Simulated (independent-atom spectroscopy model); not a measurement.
# Data sheet for NdAs from an independent-atom model

Density 6.884 g/cm³ (from a cell in the Crystallography Open Database); formula mass 219 g/mol; mass fractions Nd 65.8 %, As 34.2 %.

**Photon attenuation.** Computed as the mass-weighted sum of elemental attenuation coefficients from the Elam tables.

```tsv
hν (keV)	μ/ρ (cm²/g)	half-value layer (mm)	photo (%)	coherent (%)	incoherent (%)
4.62	360.1	0.00280	98.6	1.4	0.0
4.98	297.1	0.00339	98.4	1.6	0.0
15	85.83	0.0117	97.9	2.0	0.1
17.48	57.13	0.0176	97.3	2.6	0.1
18.7	47.70	0.0211	97.0	2.8	0.2
59.54	7.702	0.131	95.3	3.3	1.5
140.5	0.8379	1.20	80.4	6.8	12.8
200	0.3776	2.67	65.9	7.9	26.2
356	0.1440	6.99	35.4	7.0	57.6
511	0.09754	10.3	20.7	5.2	74.2
```

**Electron-excited X-ray lines.** Calculated thin-foil intensities (RBEB ionisation, xraylib yields and rates) for an ideal detector. Only a fixed set of main lines is modelled (Kα, Kβ; from Sc Lℓ, Lη, Lα, Lβ1-4,6,15, Lγ1-3; from Gd Mα and Mβ, which are rough), and Siegbahn partners within 80 eV are merged at their weighted mean. Lines under 0.5 % are left out.

Conditions: 120 keV beam, spectrum up to 20 keV.

| energy (keV) | assignment | relative intensity |
| --- | --- | --- |
| 1.120 | As Lℓ | 4.7 |
| 1.155 | As Lη | 1.8 |
| 1.282 | As Lα1,2 | 100.0 |
| 1.317 | As Lβ1 | 42.3 |
| 1.384 | As Lβ3,4 | 5.9 |
| 4.633 | Nd Lℓ | 3.6 |
| 5.146 | Nd Lη | 1.1 |
| 5.228 | Nd Lα1,2 | 90.9 |
| 5.722 | Nd Lβ1 | 39.6 |
| 5.723 | Nd Lβ4 | 6.0 |
| 5.829 | Nd Lβ3 | 8.9 |
| 5.893 | Nd Lβ6 | 0.83 |
| 6.090 | Nd Lβ2,15 | 15.0 |
| 6.604 | Nd Lγ1 | 6.7 |
| 6.894 | Nd Lγ2,3 | 3.5 |
| 10.532 | As Kα1,2 | 72.8 |
| 11.724 | As Kβ1,3 | 10.6 |

**Electron mean free paths.** Calculated: TPP-2M for λ, Dirac partial waves of free atoms for elastic scattering, and the effective attenuation length L = λ(1 − 0.738 ω), ω being the single-scattering albedo. The TPP-2M gap parameter is set to 0, which shortens the paths if the solid is an insulator. Both formulas are extrapolated above 2 keV.

TPP-2M valence count per formula unit: 14; free-electron plasmon energy 19.1 eV.

| energy (eV) | inelastic λ (nm) | elastic (nm) | transport (nm) | albedo | attenuation length (nm) |
| --- | --- | --- | --- | --- | --- |
| 100 | 0.503 | 0.313 | 1.60 | 0.240 | 0.414 |
| 300 | 0.845 | 0.531 | 1.84 | 0.314 | 0.649 |
| 1400 | 2.53 | 1.15 | 7.64 | 0.248 | 2.06 |
| 2000 | 3.34 | 1.40 | 11.9 | 0.219 | 2.80 |
| 3000 | 4.63 | 1.77 | 20.5 | 0.184 | 4.00 |
| 5300 | 7.38 | 2.48 | 45.8 | 0.139 | 6.62 |
| 7220 | 9.55 | 3.01 | 72.5 | 0.116 | 8.73 |
| 8000 | 10.4 | 3.22 | 84.5 | 0.110 | 9.57 |
